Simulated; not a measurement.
## SrMg₃: what changed settings do

All trials start from this input:

```yaml
crystal:
  lattice:
    - [3.5686817661, 0.0, 0.0]
    - [-1.7843408831, 3.0905690675, 0.0]
    - [0.0, 0.0, 10.942393]
  atoms:
    - { symbol: Sr, position: [0.66666667, 0.33333333, 0.5] }
    - { symbol: Mg, position: [0.66666667, 0.33333333, 0.0] }
    - { symbol: Mg, position: [0.0, 0.0, 0.22818] }
    - { symbol: Mg, position: [0.0, 0.0, 0.77182] }
basis:
  ecutwfc: 420
kpoints:
  mp_grid: { grid: [6, 6, 2] }
hamiltonian:
  xc: pbe
scf:
  occupations: { method: gaussian, width: 0.1 }
output:
  forces: true
  stress: true
  eigenvalues: true
```

Command:

```bash
dft run input.yaml --threads 1 --pin off --max-ram 1331MiB --backend cpu --events-out ev --progress --plain --runs-dir out
```

The run converges in 9 SCF iterations on 14 irreducible k-points: pressure 0.36 GPa, largest force 0.186 eV/Å, no gap.

Settings here are deliberately varied, not converged. Each trial's input is given as a difference from the reference's; energies are extrapolated to zero smearing where there is one, and pressure is positive in compression.

**Question.** Trial 1:

```diff
 basis:
+  ecutrho_ratio: 8
 kpoints:
-  mp_grid: { grid: [6, 6, 2] }
+  mp_grid: { grid: [3, 3, 1] }
 scf:
-  occupations: { method: gaussian, width: 0.1 }
+  occupations: { method: fixed }
+  mixing: { algorithm: msr1, beta: 0.26, globalisation: backtrack }
+  initial_density: { chi_scale: 0, normalization: atom }
+  max_iter: 88
```

How does this run end?

**Answer.** The program refuses the input:

```text
Error: inconsistent input (scf.mixing.globalisation, scf.mixing.algorithm): a globalisation arm cannot compose with algorithm: msr1 — msr1 already controls and certifies its own steps through its trust region, and a second step-length controller rescaling those steps invalidates its predictive record …
```

Next try, with these keys changed back:

```diff
 scf:
-  mixing: { algorithm: msr1, beta: 0.26, globalisation: backtrack }
-  initial_density: { chi_scale: 0, normalization: atom }
```

The run converges in 7 SCF iterations on 3 irreducible k-points: energy 201 meV per atom above the reference, pressure -0.19 GPa, largest force 0.026 eV/Å, no gap. It warns that bands overlap at the filling; that the bands looked metallic on the way.

**Question.** Trial 2:

```diff
 scf:
-  occupations: { method: gaussian, width: 0.1 }
+  occupations: { method: fermi_dirac, width: 0.37 }
```

How does this run end?

**Answer.** The run converges in 7 SCF iterations on 14 irreducible k-points: energy 16.0 meV per atom below the reference (the smearing is far too wide for the extrapolation to zero width), pressure 0.36 GPa, largest force 0.095 eV/Å, no gap.

**Question.** Trial 3:

```diff
 kpoints:
-  mp_grid: { grid: [6, 6, 2] }
+  mp_grid: { kspacing: 0.83 }
 scf:
-  occupations: { method: gaussian, width: 0.1 }
+  occupations: { method: fixed }
+  n_extra_bands: 30
+  max_iter: 67
```

What does the program give?

**Answer.** The run converges in 9 SCF iterations on 3 irreducible k-points: energy 201 meV per atom above the reference, pressure -0.19 GPa, largest force 0.026 eV/Å, no gap. It warns that bands overlap at the filling; that the bands looked metallic on the way.

**Question.** Trial 4:

```diff
 hamiltonian:
-  xc: pbe
+  xc: blyp
```

What does the program give?

**Answer.** The run converges in 10 SCF iterations on 14 irreducible k-points: pressure 1.43 GPa, largest force 0.189 eV/Å, no gap. Forces of BLYP on these PAW sets can be off by 10 %.

**Question.** Trial 5:

```diff
 kpoints:
-  mp_grid: { grid: [6, 6, 2] }
+  mp_grid: { grid: [3, 3, 1] }
 scf:
-  occupations: { method: gaussian, width: 0.1 }
+  occupations: { method: fermi_dirac, width: "1000 K" }
+  lower_state_search: "off"
+  n_extra_bands: 20
```

What does the program give?

**Answer.** The run converges in 7 SCF iterations on 3 irreducible k-points: energy 155 meV per atom above the reference, pressure -0.14 GPa, largest force 0.004 eV/Å, no gap.

**Question.** Trial 6:

```diff
 basis:
-  ecutwfc: 420
+  ecutwfc: "24 Ry"
 hamiltonian:
-  xc: pbe
+  xc: hse
 scf:
+  max_iter: 86
 output:
+  populations: true
```

How does this run end?

**Answer.** The program refuses the input:

```text
Error: YAML parse error: error: line 16 column 7: hamiltonian.xc: unknown variant `hse`, expected one of `lda`, `lda-pw`, `pw92`, `pbe`, `pbesol`, `rpbe`, `revpbe`, `blyp`, `pbe0`, `revpbe0`, `b3lyp`, `b3lyp5`, `hse06`, `wpbeh`, `hiss`, `lc_wpbe`, `cam_b3lyp`, `hf`, `r2scan` …
```

Next try, with these keys changed back:

```diff
 hamiltonian:
-  xc: hse
+  xc: pbe
```

The run converges in 8 SCF iterations on 14 irreducible k-points: energy 3.48 meV per atom above the reference, pressure 0.36 GPa, largest force 0.186 eV/Å, no gap. It warns that the cutoff lies under the recommended one, 420 eV for these potentials.

**Question.** Trial 7:

```diff
 basis:
-  ecutwfc: 420
+  ecutwfc: "36 Ry"
 kpoints:
-  mp_grid: { grid: [6, 6, 2] }
+  mp_grid: { grid: [1, 7, 1] }
 scf:
-  occupations: { method: gaussian, width: 0.1 }
+  occupations: { method: cold, width: 0.3 }
+  max_iter: 80
+  convergence: { dr2_threshold: "1e-7 eV" }
```

How does this run end?

**Answer.** The run converges in 8 SCF iterations on 4 irreducible k-points: energy 1.15 eV per atom below the reference, pressure -1.53 GPa, largest force 0.158 eV/Å, no gap. It warns that the SCF threshold is loose for the stress; that the mesh lowers the symmetry.

**Question.** Trial 8:

```diff
 basis:
-  ecutwfc: 420
+  ecutwfc: 290
 scf:
+  convergence: { dr2_threshold: "1e-10 eV" }
```

What happens?

**Answer.** The run converges in 11 SCF iterations on 14 irreducible k-points: energy 24.1 meV per atom above the reference, pressure 0.36 GPa, largest force 0.188 eV/Å, no gap. It warns that the cutoff lies under the recommended one, 420 eV for these potentials.

**Question.** Trial 9 (volume scaled):

```diff
 crystal:
   lattice:
-    - [3.5686817661, 0.0, 0.0]
-    - [-1.7843408831, 3.0905690675, 0.0]
-    - [0.0, 0.0, 10.942393]
+    - [3.8236329226, 0.0, 0.0]
+    - [-1.9118164613, 3.3113632457, 0.0]
+    - [0.0, 0.0, 11.7241314494]
 basis:
+  ecutrho_ratio: 3
 kpoints:
-  mp_grid: { grid: [6, 6, 2] }
+  mp_grid: { kspacing: 1.1 }
 scf:
-  occupations: { method: gaussian, width: 0.1 }
+  occupations: { method: cold, width: 0.014 }
+relax:
+  adjacent_minimum: "off"
+  f_tol: 0.01
+  max_steps: 5
+  cell: {}
```

What happens?

**Answer.** It warns that the density cutoff lies under the recommended one. The run stops unconverged after 96 SCF iterations:

```text
Error: variable-cell relaxation did not converge after 5 steps: max|allowed force component| = 6.60e-2 eV/Å (threshold 1.0e-2), largest principal stress residual = 2.00e0 GPa on the free part of the cell (threshold 5.0e-2). Raise `relax.max_steps` over both its present limit and 5 …
```

Next try, with these keys changed back:

```diff
-relax:
-  adjacent_minimum: "off"
-  f_tol: 0.01
-  max_steps: 5
-  cell: {}
```

The run converges in 16 SCF iterations on 2 irreducible k-points: energy 200 meV per atom above the reference, pressure -3.16 GPa, largest force 0.410 eV/Å, no gap. It warns that the density cutoff lies under the recommended one.

**Question.** Trial 10:

```diff
 basis:
-  ecutwfc: 420
+  ecutwfc: "8 Ha"
 kpoints:
-  mp_grid: { grid: [6, 6, 2] }
+  mp_grid: { kspacing: 0.41 }
```

What does the program give?

**Answer.** The run converges in 10 SCF iterations on 10 irreducible k-points: energy 646 meV per atom above the reference, pressure 0.04 GPa (unreliable at so low a cutoff), largest force 0.199 eV/Å (unreliable too), no gap. It warns that the cutoff lies under the recommended one, 420 eV for these potentials.

Cost: 12 of the runs behind this (inputs of 4 atoms; 1 unconverged or failed) lasted 2.9 to 21 s of wall time each (median 7 s), on one thread (processor not recorded). Of these: PBE single point (10 runs), 2.9 to 10 s each; BLYP single point, 9 s. Each time covers all that its run computed. The program was a development build.
